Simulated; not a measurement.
Level of theory: DFT PBE, scalar-relativistic, plane waves, PAW.

Cutoff 420 eV; k points 9×9×10 on the computed 4-atom cell (Γ-centred); Gaussian smearing, width 0.10 eV; no spin polarisation.

Structure with the computed forces (eV/Å) in the last three columns:

```xyz
4
Lattice="0.0000 3.6218 3.6218 3.6218 0.0000 3.6218 4.0871 4.0871 -0.4653" Properties=species:S:1:pos:R:3:forces:R:3 pbc="T T T" pressure_GPa=0.82
Tl    1.8999    1.8999    1.7219   -0.1150   -0.1150    0.1140
Tl    5.8089    5.8089    5.0564    0.1150    0.1150   -0.1140
Tl    3.8544    3.8544    3.3891    0.0000    0.0000    0.0000
Ga    0.0000    0.0000    0.0000    0.0000    0.0000    0.0000
```

Stress tensor (GPa, compression positive):

```
 0.81 -0.22  0.31
-0.22  0.81  0.31
 0.31  0.31  0.84
```

Spin–orbit coupling is left out, which can shift energies with elements as heavy as these.

Run time: the PBE single point behind this (4 atoms in its input) took 43 s of wall time on one thread (processor not recorded). The program was a development build.
